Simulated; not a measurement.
SiRu (P2_13), relaxed with r²SCAN (plane waves, PAW): a = 4.7047 Å, b = 4.7047 Å, c = 4.7047 Å, α = 90.00°, β = 90.00°, γ = 90.00°.

```
Item                             Value
-------------------------------  -----
gap (eV)                          0.29
ΔH_f (eV/atom)                   -0.66
B₀ by P(V) fit (GPa)               222
electron conductivity mass (mₑ)    1.0
```

Problem. The same phase is relaxed and computed with PBEsol in the same code. What are the cell and these values now?

Solution. a = b = c = 4.690 Å, α = β = γ = 90.00°.

- gap (eV): 0.22
- ΔH_f (eV/atom): -0.71
- B₀ by P(V) fit (GPa): 230
- electron conductivity mass (mₑ): 0.91

All cells were relaxed under the symmetry of their starts (and spin orders); stability against distortions was not tested throughout. Rows with no word on spin ran without spin polarisation. Scalar-relativistic: spin–orbit coupling is off unless named, which matters more the heavier the elements.

Potentials: the later of the program's two PAW sets.

The program is a plane-wave DFT code.

Formation energies count from the lowest solids of the elements computed at the same level, not from gases.
